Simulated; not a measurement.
CsICl2:
```cif
data_Cl6Cs3I3
_chemical_formula_sum 'Cs3 I3 Cl6'
_space_group_name_H-M_alt 'R-3m :H'
_space_group_IT_number 166
_space_group_name_Hall '-R 3 2"'
_cell_length_a 6.35030
_cell_length_b 6.35030
_cell_length_c 12.46175
_cell_angle_alpha 90.000
_cell_angle_beta 90.000
_cell_angle_gamma 120.000
loop_
_atom_site_label
_atom_site_type_symbol
_atom_site_symmetry_multiplicity
_atom_site_Wyckoff_symbol
_atom_site_fract_x
_atom_site_fract_y
_atom_site_fract_z
_atom_site_occupancy
Cs1 Cs 3 a 0.00000 0.00000 0.00000 1
I1 I 3 b 0.00000 0.00000 0.50000 1
Cl1 Cl 6 c 0.00000 0.00000 0.29456 1
```
(The calculation used a cell of 4 atoms; values per cell refer to that cell.)

Relaxed at zero pressure with DFT-r²SCAN with PAW potentials.

The volume is raised by 6 % and shape and atoms relax at that volume. What pressure results, and how do the axes share the change?

-0.6 GPa; a 2.1 %, b 2.1 %, c 1.6 %; the energy rises by 4 meV/atom.

Give the new structure.


Space group R-3m, hexagonal axes (No. 166); a = 6.4848 Å, b = 6.4848 Å, c = 12.6671 Å, α = 90.00°, β = 90.00°, γ = 120.00°

```json
[
 {"atom": "Cs", "site": "3a", "symmetry": "-3m", "x": "0.0000", "y": "0.0000", "z": "0.0000"},
 {"atom": "I", "site": "3b", "symmetry": "-3m", "x": "0.0000", "y": "0.0000", "z": "0.5000"},
 {"atom": "Cl", "site": "6c", "symmetry": "3m", "x": "0.0000", "y": "0.0000", "z": "0.2974"}
]
```

The phase is kept; no other phase was compared at this pressure.

The first step of the workflow began from a Materials Project structure, measured or hypothetical; the Crystallography Open Database files this formula in space group No. 166, but the cells were not matched. Whether it is the stable phase at ambient conditions was not checked. Symmetry was held in the r²SCAN relaxation; whether a distortion lowers the energy is not shown. Spin–orbit coupling is left out wherever it is not named.

Potentials: the later of the program's two PAW sets.
